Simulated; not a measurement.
NbP:
```cif
data_Nb2P2
_chemical_formula_sum 'Nb2 P2'
_space_group_name_H-M_alt 'P 1'
_space_group_IT_number 1
_cell_length_a 6.08133
_cell_length_b 6.08133
_cell_length_c 6.08133
_cell_angle_alpha 148.479
_cell_angle_beta 148.479
_cell_angle_gamma 45.178
loop_
_space_group_symop_operation_xyz
  'x, y, z'
loop_
_atom_site_label
_atom_site_type_symbol
_atom_site_fract_x
_atom_site_fract_y
_atom_site_fract_z
_atom_site_occupancy
Nb1 Nb 0.99911 0.99911 0.00000 1
Nb2 Nb 0.74911 0.24911 0.50000 1
P1 P 0.41689 0.41689 0.00000 1
P2 P 0.16689 0.66689 0.50000 1
```

Relaxed with LDA.

**Question.** Decompose the optical modes at the zone centre into irreducible representations, and say which are infrared and Raman allowed.

**Answer.** Point group 4mm: Γ_opt = A1 + 2B1 + 3E. Infrared: A1, E. Raman: A1, B1, E.

**Question.** Assign frequencies (DFPT, the unnamed program at the LDA level (PAW)).

**Answer.** E 190, B1 260, E 337, A1 379, E 381, B1 395 cm⁻¹.

Subscripts of B labels follow the axes of the standard setting.

Space group I4_1md. Symmetry was held in the LDA relaxation; of distortions, only those at the zone centre were tested. The run is not spin-polarised. A small band overlap can be real or an error of a semilocal functional. As this level gives no gap, phonon frequencies hold no LO–TO term and depend on the k-mesh and smearing (Fermi–Dirac, 0.1 eV here).

Potentials: the later of the program's two PAW sets.
